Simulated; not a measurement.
With LDA in a plane-wave PAW code, ScAs in the rock salt structure (Fm-3m) relaxes to a = 5.354 Å. Sc has 6 nearest neighbours from 2.68 Å (octahedral); As has 6 nearest neighbours from 2.68 Å (octahedral). Its formation energy from the elements is -1.47 eV/atom, with no fitted shifts.

Electronic character: metallic (no gap).

The bulk modulus is 99.0 GPa. The relaxed-ion elastic constants in GPa are C11 = 230, C12 = 33.2, C44 = 43.0. The elastic constants imply a Debye temperature near 421 K. The highest mode at Γ lies at 257 cm⁻¹.

The workflow started from a Materials Project entry (that database holds measured and hypothetical structures alike); the Crystallography Open Database files this formula in space group No. 225, but the cells were not matched. Its standing as an ambient phase is unchecked. The cell was relaxed with LDA under the symmetry of its start; of distortions, only those at the zone centre were tested. No spin polarisation was allowed. As this level gives no gap, shear constants depend on the k-mesh and smearing (Fermi–Dirac, 0.1 eV here). As this level gives no gap, phonon frequencies hold no LO–TO term and depend on the k-mesh and smearing (Fermi–Dirac, 0.1 eV here). The references are the lowest solids computed at this level, not always the standard phases. Spin–orbit coupling is left out wherever it is not named.

Potentials: the later of the program's two PAW sets.
